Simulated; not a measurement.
**LiGeN (P3m1) at 2 levels of theory**

One geometry, relaxed with PBE; plane waves with PAW potentials, scalar-relativistic. No spin polarisation. Gaps are the least over mesh and band path; pressure is positive in compression.

```cif
data_structure
_symmetry_space_group_name_H-M 'P3m1'
_symmetry_Int_Tables_number 156
_cell_length_a 3.0127
_cell_length_b 3.0127
_cell_length_c 4.7335
_cell_angle_alpha 90.000
_cell_angle_beta 90.000
_cell_angle_gamma 120.000
_cell_volume 37.21
loop_
_atom_site_label
_atom_site_type_symbol
_atom_site_symmetry_multiplicity
_atom_site_Wyckoff_symbol
_atom_site_fract_x
_atom_site_fract_y
_atom_site_fract_z
_atom_site_occupancy
Li1 Li 1 c 0.66667 0.33333 0.25627 1
Ge1 Ge 1 a 0.00000 0.00000 0.77681 1
N1 N 1 b 0.33333 0.66667 0.98929 1
```

```json
{"level": "PBE", "cutoff (eV)": "420", "k mesh": "12×12×6", "gap (eV)": "1.27", "pressure (GPa)": "0.0"}
```

What comes out on the same cell with r2SCAN?

```csv
level,cutoff (eV),k mesh,gap (eV),pressure (GPa)
r2SCAN,500,12×12×6,1.59,-3.1
```

It was reached by relaxing an invented guess, and it needn't be the stable form of this composition.

Cost: 4 of the runs behind this (inputs of 3 atoms; 1 unconverged or failed) lasted 18 to 66 s of wall time each, on one thread of Intel Xeon Platinum 8259CL (Skylake/Cascade Lake). The hosts were shared with other jobs. The program was a development build.
